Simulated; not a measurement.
A starting guess for SnTe:

```xyz
2
Lattice="0.0000 3.0812 3.0812 3.0812 0.0000 3.0812 3.0812 3.0812 0.0000" Properties=species:S:1:pos:R:3 pbc="T T T"
Te     0.0000     0.0000     0.0000
Sn     3.0812     3.0812     3.0812
```

Question: What pressure does DFT-PBE with PAW potentials find here?

Answer: 6.1 GPa.

Question: Cell and atoms are relaxed under the start's symmetry. What changes?

Answer: The volume grows by 12.4 % and the energy changes by -62 meV/atom; space group Fm-3m. Structure at the end of this first relaxation, on a coarse k-mesh:
```xyz
2
Lattice="0.0000 3.2035 3.2035 3.2035 0.0000 3.2035 3.2035 3.2035 0.0000" Properties=species:S:1:pos:R:3 pbc="T T T"
Te     0.0000     0.0000     0.0000
Sn     3.2035     3.2035     3.2035
```

The cell was relaxed with PBE under the symmetry of its start. Scalar-relativistic: spin–orbit coupling is off unless named, which matters more the heavier the elements.

Potentials: the later of the program's two PAW sets.
